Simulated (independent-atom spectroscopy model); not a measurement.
**Angle-resolved photoemission from 14 nm Hf on GaAs**

Calculated: angle-resolved photoelectron peak ratio of a uniform film on a substrate, with effective attenuation lengths from TPP-2M inelastic mean free paths (nominal band gaps) corrected for elastic scattering by the single-scattering albedo, Dirac-Hartree-Slater cross sections, magic-angle geometry in the dipole approximation. Angles are from the surface normal. Film Hf (11.99 g/cm³) on GaAs (5.32 g/cm³), photon energy 9251.7 eV, peaks Hf 3p3/2 (film) and As 2s (substrate).

Attenuation lengths: 8.75 nm for the film peak in the film, 9.39 nm for the substrate peak in the film and 11.0 nm in the substrate.

The ratio is R = R∞·[1 − exp(−d/(L_f cos θ))]/exp(−d/(L_s cos θ)), with L_f and L_s the first two lengths and R∞ = 4.431 the ratio of the bulk signals, which holds the third.

| emission angle (°) | film/substrate ratio |
| --- | --- |
| 0 | 15.7 |
| 10 | 16.2 |
| 20 | 17.7 |
| 30 | 20.9 |
| 40 | 27.2 |
| 45 | 32.7 |
| 50 | 41.3 |
| 55 | 55.9 |
